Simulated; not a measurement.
Task: HfBrN in space group Pmmn (No. 59; Hf on 2b, Br on 2a, N on 2a) is relaxed with r²SCAN+D4 (plane waves, PAW). What lattice parameters of the conventional cell result?

Result: a = 3.562 Å, b = 4.102 Å, c = 8.781 Å.

Task: Give the free coordinates with the occupied sites.

Result: In one choice of origin and axes:

```tsv
atom	site	symmetry	x	y	z
Hf	2b	mm2	0.5000	0.0000	0.0982
Br	2a	mm2	0.0000	0.0000	0.3343
N	2a	mm2	0.0000	0.0000	0.9655
```

Task: Is it a metal or does it have a gap at this level?

Result: A gap of 2.52 eV.

The first step of the workflow began from a Materials Project structure, measured or hypothetical; the Crystallography Open Database files this formula in space group No. 59, but the cells were not matched. Its standing as an ambient phase is unchecked. Symmetry was held in the r²SCAN+D4 relaxation; its stability against distortions is not shown here. No spin polarisation was allowed. Spin–orbit coupling is left out wherever it is not named.

Potentials: the later of the program's two PAW sets.
